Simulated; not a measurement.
Formation energies at 0 K from PBE in a plane-wave PAW code, against the elements in the same set-up, with no fitted corrections:

```json
[
 {"phase": "CaGa2, P6_3/mmc (Ca on 2b, Ga on 4f)", "ΔH_f (eV/atom)": "-0.523"},
 {"phase": "CaGa, Cmcm (Ca on 4c, Ga on 4c)", "ΔH_f (eV/atom)": "-0.474"},
 {"phase": "CaGa4, I4/mmm (Ca on 2a, Ga on 4d, Ga on 4e)", "ΔH_f (eV/atom)": "-0.363"}
]
```

Q: Is CaGa4, I4/mmm (Ca on 2a, Ga on 4d, Ga on 4e) stable against these phases and the elements?

A: The lowest competing mixture is 0.60 CaGa2 + 0.40 Ga (fractions of atoms) at -0.314 eV/atom, so it lies 50 meV/atom below it and is stable within this set. The full set behind this holds at least three quarters of the ordered compounds of these elements in the selection from the Crystallography Open Database that was checked; others could change the result.

Standing as an ambient phase not checked: CaGa4, I4/mmm (Ca on 2a, Ga on 4d, Ga on 4e); CaGa2, P6_3/mmc (Ca on 2b, Ga on 4f); CaGa, Cmcm (Ca on 4c, Ga on 4c). All cells were relaxed under the symmetry of their starts (and spin orders); stability against distortions was not tested throughout. Spin–orbit coupling is left out wherever it is not named.

Potentials: the later of the program's two PAW sets.

Formation energies count from the lowest solids of the elements computed at the same level, not from gases.
